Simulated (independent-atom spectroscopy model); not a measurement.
# KRb₂VF₆: ion backscattering

Material: KRb₂VF₆, density 3.587 g/cm³ (from a cell in the Crystallography Open Database). Simulated ion backscattering from a thin film (Rutherford cross sections with L'Ecuyer screening, mean atomic weights, no energy loss or resonances); ideal resolution, and atoms about as light as the ion give no peak.

Conditions: 2 MeV ⁴He ions, scattering angle 165°.

```tsv
energy (keV)	assignment	relative intensity	kinematic factor	cross section (b/sr)
862	F	16.4	0.4312	0.0994
1335	K	13.0	0.6677	0.473
1468	V	19.2	0.7338	0.699
1663	Rb	100.0	0.8317	1.82
```
